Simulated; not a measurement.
This run works on a generated trial structure, not on a known crystal.

Input and command of a plane-wave DFT calculation:

```yaml
crystal:
  lattice:
    - [2.6690326256, -5.68362103, 0.0]
    - [2.6690326256, 5.68362103, 0.0]
    - [-2.4647236676, 0.0, 2.9137619776]
  atoms:
    - { symbol: "Y", position: [0.5, 0.5, 0.0] }
    - { symbol: Pb, position: [0.1673802411, 0.8326197589, 0.0] }
    - { symbol: Pb, position: [0.8326197589, 0.1673802411, 0.0] }
basis:
  ecutwfc: 420
kpoints:
  mp_grid: { grid: [10, 10, 12] }
hamiltonian:
  xc: pbe
scf:
  occupations: { method: gaussian, width: 0.1 }
output:
  forces: true
  stress: true
  eigenvalues: true
relax:
  adjacent_minimum: "off"
  f_tol: 0.01
  max_steps: 80
  cell: { stress_tol: 0.05 }
```

```bash
dft run input.yaml --threads 1 --pin off --max-ram 2560MiB --backend cpu --events-out ev --progress --plain --runs-dir out
```

Processor: Arm Neoverse V1, 1 thread, on a host shared with other jobs.

Problem. Estimate time, memory and problem size.

Solution. About 7.6 min, peak memory 0.84 GiB. It solves 24 bands at 337 k points (after reduction by symmetry) with about 1755 plane waves (on the last cell), in 61 SCF iterations over 11 ionic steps.
